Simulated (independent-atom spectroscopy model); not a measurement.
Calculated thin-foil intensities (RBEB ionisation, xraylib yields and rates) for an ideal detector. Only a fixed set of main lines is modelled (Kα, Kβ; from Sc Lℓ, Lη, Lα, Lβ1-4,6,15, Lγ1-3; from Gd Mα and Mβ, which are rough), and Siegbahn partners within 80 eV are merged at their weighted mean. Lines under 0.5 % are left out. Conditions: 200 keV beam, spectrum up to 10 keV.

Question: Which composition gives this spectrum?

```tsv
energy (keV)	relative intensity
0.615	6.5
0.628	1.7
0.704	61.0
0.718	17.4
0.792	3.5
1.487	100.0
1.554	1.3
1.740	35.1
1.836	0.98
6.400	83.0
7.058	11.2
```

In this model the signal per atom, relative to the largest, is 1.00 for the peak at 6.400, 0.803 for the peak at 1.487, 0.846 for the peak at 1.740.

A. Al₂Fe₃Si₃
B. Al₃FeSi₂
C. Al₃Fe₂Si
D. Al₂Fe₃Si₄

Answer: C. Assignments: 0.615 Fe Lℓ, 0.628 Fe Lη, 0.704 Fe Lα1,2, 0.718 Fe Lβ1, 0.792 Fe Lβ3,4, 1.487 Al Kα1,2, 1.554 Al Kβ1,3, 1.740 Si Kα1,2, 1.836 Si Kβ1,3, 6.400 Fe Kα1,2, 7.058 Fe Kβ1,3. Intensity over signal per atom gives Fe 83.0/1.00 ≈ 83, Al 100.0/0.803 ≈ 120, Si 35.1/0.846 ≈ 42, in the ratio 2 : 3 : 1.
